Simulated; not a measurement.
Zn$_{4}$TeS$_{3}$ in space group P-4m2 (No. 115; Pearson symbol tP8), plane-wave PAW PBE, all energies at zero smearing, with the estimated change up to a 700 eV cutoff added, with one set of potentials and settings (totals compare only within such a set). Cell of 8 atoms (4 Zn, 3 S, 1 Te): -22967.894 eV.

| element | reference phase | E (eV/atom) |
|---|---|---|
| Zn | C2/m, 3 atoms in the cell | -3319.0322 |
| S | Fddd, 32 atoms in the cell | -902.0602 |
| Te | P3_221, 3 atoms in the cell | -6980.0553 |

Formation energy per atom, worked out: (-22967.894 − 4×(-3319.0322) − 3×(-902.0602) − 1×(-6980.0553))/8 = -0.691 eV/atom (-67 kJ per mol of atoms), at 0 K, without zero-point energy or fitted corrections.

The start of the workflow was typed in or built on a structure type; neither database checked (COD, Materials Project) lists it. Its standing as an ambient phase is unchecked. The cell was relaxed with PBE under the symmetry of its start; whether a distortion lowers the energy is not shown. The references are the lowest solids computed at this level, not always the standard phases. Spin–orbit coupling is left out wherever it is not named.

Potentials: the earlier of the program's two PAW sets.
